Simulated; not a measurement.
Zr$_{3}$N$_{4}$ in space group I-43d (No. 220; Zr on 12a, N on 16c), PBEsol in a plane-wave PAW code, all energies at zero smearing, with the estimated change up to a 700 eV cutoff added, with one set of potentials and settings (totals compare only within such a set). Cell of 14 atoms (6 Zr, 8 N): -27823.209 eV.

| element | reference phase | E (eV/atom) |
|---|---|---|
| Zr | P6/mmm, 3 atoms in the cell | -4128.6456 |
| N | P2_13, 8 atoms in the cell | -378.4882 |

Formation energy per atom, worked out: (-27823.209 − 6×(-4128.6456) − 8×(-378.4882))/14 = -1.674 eV/atom (-161 kJ per mol of atoms), at 0 K, without zero-point energy or fitted corrections.

Symmetry was held in the PBEsol relaxation. No spin polarisation was allowed. The references are the lowest solids computed at this level, not always the standard phases (solids in place of the gases).

Potentials: the later of the program's two PAW sets.
